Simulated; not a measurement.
## Trial structures of BaPbO3

BaPbO3 was placed in 9 structures, taken from a database of computed structures, borrowed from other compounds or built from prototypes, and relaxed with PBEsol and then r2SCAN+rVV10 in a plane-wave code, symmetry kept. Energies are static, from a final single point; gaps are the least over its mesh and special points. Computed values for non-magnetic cells; some structures come from databases, others from prototypes and may be hypothetical.

```json
{"start": "KZnF3 type (No. 221)", "ends in": "Pm-3m", "volume (Å³/atom)": "15.62", "energy, r2SCAN+rVV10 (meV/atom)": "18", "gap, r2SCAN+rVV10 (eV)": "metal", "shaken (PBEsol)": "returns (10 atoms)"}
{"start": "NaNbO3 type (No. 161)", "ends in": "R-3c", "volume (Å³/atom)": "15.60", "energy, r2SCAN+rVV10 (meV/atom)": "0", "gap, r2SCAN+rVV10 (eV)": "0.38", "shaken (PBEsol)": "not tested"}
{"start": "database cell I4/mcm (10 atoms)", "ends in": "I4/mcm", "volume (Å³/atom)": "15.57", "energy, r2SCAN+rVV10 (meV/atom)": "1", "gap, r2SCAN+rVV10 (eV)": "0.13", "shaken (PBEsol)": "not tested"}
{"start": "CsInF3 type (No. 225)", "ends in": "Pm-3m", "volume (Å³/atom)": "15.63", "energy, r2SCAN+rVV10 (meV/atom)": "19", "gap, r2SCAN+rVV10 (eV)": "metal", "shaken (PBEsol)": "not tested"}
{"start": "database cell C2/m (10 atoms)", "ends in": "Imma", "volume (Å³/atom)": "15.60", "energy, r2SCAN+rVV10 (meV/atom)": "0", "gap, r2SCAN+rVV10 (eV)": "0.29", "shaken (PBEsol)": "not tested"}
{"start": "BiSbTe3 type (No. 160)", "ends in": "R3m", "volume (Å³/atom)": "16.74", "energy, r2SCAN+rVV10 (meV/atom)": "620", "gap, r2SCAN+rVV10 (eV)": "metal", "shaken (PBEsol)": "falls 397 meV"}
{"start": "NaFeF3 type (No. 63)", "ends in": "Cmcm", "volume (Å³/atom)": "15.65", "energy, r2SCAN+rVV10 (meV/atom)": "77", "gap, r2SCAN+rVV10 (eV)": "1.35", "shaken (PBEsol)": "not tested"}
{"start": "cubic perovskite", "ends in": "Pm-3m", "volume (Å³/atom)": "15.62", "energy, r2SCAN+rVV10 (meV/atom)": "18", "gap, r2SCAN+rVV10 (eV)": "metal", "shaken (PBEsol)": "returns (10 atoms)"}
{"start": "database cell Imma (10 atoms)", "ends in": "Imma", "volume (Å³/atom)": "15.60", "energy, r2SCAN+rVV10 (meV/atom)": "0", "gap, r2SCAN+rVV10 (eV)": "0.29", "shaken (PBEsol)": "not tested"}
```
Energies count from the lowest cell; the last column tells what a randomly displaced small cell does when relaxed without symmetry, which tests only the distortions that fit it.

The two lowest cells, from database cell Imma (10 atoms) and NaNbO3 type (No. 161), differ by 0 meV an atom, too little for a functional to decide. Other structures, not tried here, could lie lower.

The start from database cell C2/m (10 atoms) relaxes into the same structure as database cell Imma (10 atoms). The start from KZnF3 type (No. 221), CsInF3 type (No. 225) relaxes into the same structure as cubic perovskite. The cells shaken are PBEsol's, whose volumes can differ from those tabled by ten per cent. The falls are PBEsol's, in meV an atom on the shaken cell's own mesh; a cell that falls isn't a minimum, and its place in the table may change once it distorts.

The cells in order of energy (the first three):
- database cell Imma (10 atoms): Imma, 15.60 Å³ an atom. Ba is surrounded by 12 O at 2.68–3.42 Å; Pb is surrounded by 6 O at 2.16 Å; O is surrounded by 2 Pb at 2.16 Å and 4 Ba at 2.80–3.25 Å; O is surrounded by 2 Pb at 2.16 Å and 4 Ba at 2.68–3.42 Å.
- NaNbO3 type (No. 161): R-3c, 15.60 Å³ an atom. Ba has 9 O at 2.71–3.02 Å; Pb has 6 O at 2.16 Å; O has 2 Pb at 2.16 Å and 3 Ba at 2.71–3.02 Å.
- database cell I4/mcm (10 atoms): I4/mcm, 15.57 Å³ an atom. Ba is surrounded by 8 O at 2.76–3.00 Å; Pb is surrounded by 6 O at 2.16–2.17 Å; O is surrounded by 2 Pb at 2.16 Å and 2 Ba at 2.76 Å; O is surrounded by 2 Pb at 2.17 Å and 4 Ba at 3.00 Å.

The lowest symmetric cell:
```
CELL_PARAMETERS angstrom
-3.01024 4.24932 3.04897
3.01024 -4.24932 3.04897
3.01024 4.24932 -3.04897
ATOMIC_POSITIONS crystal
Ba 0.74567 0.99567 0.75000
Ba 0.25433 0.00433 0.25000
Pb 0.50000 0.50000 0.00000
Pb 0.00000 0.50000 0.50000
O 0.71415 0.50000 0.71415
O 0.18526 0.43526 0.75000
O 0.81474 0.56474 0.25000
O 0.71415 0.00000 0.21415
O 0.28585 0.50000 0.28585
O 0.28585 0.00000 0.78585
```

Spin-orbit coupling is left out; in compounds of Pb, Bi, Tl or Hg it can lower a gap by up to about 1 eV, split its edges or invert the bands.

Wall time of the runs with 5 to 10 atoms in the input: r2SCAN+rVV10 single point (9 runs), 5.8 to 44 s each; PBEsol relaxation (12 runs), 8.6 s to 14 min each; r2SCAN+rVV10 relaxation (9 runs), 16 s to 3.7 min each. They ran on 2 to 4 threads of various Arm Neoverse and Intel Xeon processors. Launch command of the longest: `dft run input.yaml --threads 2 --pin off --max-ram 2211MiB --backend cpu --events-out ev --progress --plain --runs-dir out`. Each time covers all that its run computed. The hosts were shared, and the program was a development build.
